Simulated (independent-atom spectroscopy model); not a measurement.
## X-ray fluorescence of Gd₂BiO₂

Material: Gd₂BiO₂, density 8.845 g/cm³ (from a DFT-relaxed cell). Simulated primary fluorescence of a thick homogeneous sample (Sherman equation, xraylib cascade cross sections); no secondary enhancement or detector response. Only a fixed set of main lines is modelled (Kα, Kβ; from Sc Lℓ, Lη, Lα, Lβ1-4,6,15, Lγ1-3; from Gd Mα and Mβ, which are rough), and Siegbahn partners within 80 eV are merged at their weighted mean. Lines under 1 keV or 0.3 % are left out.

Conditions: 15 keV photons, incidence 45°, take-off 45° from the surface.

```tsv
energy (keV)	assignment	relative intensity	depth (μm)
2.422	Bi Mα1,2	2.3	0.48
2.525	Bi Mβ	0.92	0.53
5.362	Gd Lℓ	0.93	1.6
6.050	Gd Lη	0.47	2.0
6.054	Gd Lα1,2	28.4	2.0
6.687	Gd Lβ4	4.1	2.4
6.713	Gd Lβ1	21.1	2.4
6.832	Gd Lβ3	6.1	2.5
6.867	Gd Lβ6	0.35	2.5
7.102	Gd Lβ2,15	6.4	2.6
7.790	Gd Lγ1	3.3	2.1
8.098	Gd Lγ2,3	2.0	2.0
9.419	Bi Lℓ	4.7	2.4
10.731	Bi Lα2	11.2	3.0
10.839	Bi Lα1	100.0	3.1
12.480	Bi Lβ6	1.8	3.8
12.976	Bi Lβ2,15	28.2	4.0
```

The depth is the 1/e sampling depth of each line in this geometry.

No peak is listed for O: its lines are not excited, lie outside the range or fall under the cut.
